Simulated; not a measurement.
BaZrS3:
```
CELL_PARAMETERS angstrom
      7.12908     0.00000     0.00000
      0.00000    10.02557     0.00000
      0.00000     0.00000     7.03879
ATOMIC_POSITIONS crystal
  Ba 0.04648 0.25000 0.00982
  Ba 0.95352 0.75000 0.99018
  Ba 0.45352 0.75000 0.50982
  Ba 0.54648 0.25000 0.49018
  Zr 0.00000 0.00000 0.50000
  Zr 0.50000 0.00000 0.00000
  Zr 0.50000 0.50000 0.00000
  Zr 0.00000 0.50000 0.50000
  S  0.99417 0.25000 0.56279
  S  0.00583 0.75000 0.43721
  S  0.50583 0.75000 0.06279
  S  0.49417 0.25000 0.93721
  S  0.21142 0.96716 0.78853
  S  0.78858 0.03284 0.21147
  S  0.28858 0.03284 0.28853
  S  0.71142 0.96716 0.71147
  S  0.71142 0.53284 0.71147
  S  0.28858 0.46716 0.28853
  S  0.78858 0.46716 0.21147
  S  0.21142 0.53284 0.78853
```

The unnamed program at the r²SCAN level (PAW) gives a gap of 1.36 eV without spin–orbit coupling, maximum at Γ, minimum at Γ.

**Question.** What happens when spin–orbit coupling is switched on?

**Answer.** The gap shrinks by 0.05 eV, to 1.31 eV; maximum at Γ, minimum at Γ.

**Question.** Give the electron effective mass with spin–orbit coupling.

**Answer.** 0.23, 0.37, 0.44 mₑ (principal values).

**Question.** Give the hole effective mass with spin–orbit coupling.

**Answer.** 0.27, 0.49, 0.59 mₑ (principal values).

Space group Pnma. The r²SCAN relaxation kept the symmetry of its start. No spin polarisation was allowed.

Potentials: the later of the program's two PAW sets.
